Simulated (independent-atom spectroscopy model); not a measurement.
Monte Carlo simulation with 6000 electron tracks, free-atom Dirac elastic cross sections and the Joy-Luo stopping power; no straggling, secondaries or channelling. Densities come from database cells, mostly DFT-relaxed, and some compounds are hypothetical. Beam energy 15 keV, normal incidence.

**Question.** Which material comes closest to a target of 620 for depth holding 99 % of tracks (nm)?
A. K₃BAs₂ (2.395 g/cm³)
B. BaCrF₅ (4.833 g/cm³)
C. LaMgCu₂ (5.812 g/cm³)
D. MgB₁₂C₂ (2.718 g/cm³)
E. ErFe₃ (9.058 g/cm³)

**Answer.** E. The values are ErFe₃ 640; LaMgCu₂ 1000; BaCrF₅ 1200; MgB₁₂C₂ 1900; K₃BAs₂ 2300.

Run times: 5 timed runs behind this (inputs of 8 to 30 atoms) took 0.85 to 1.3 s of wall time each (median 1 s), on one thread of Intel Xeon at 2.6 GHz (Ice Lake). The hosts were shared with other jobs.
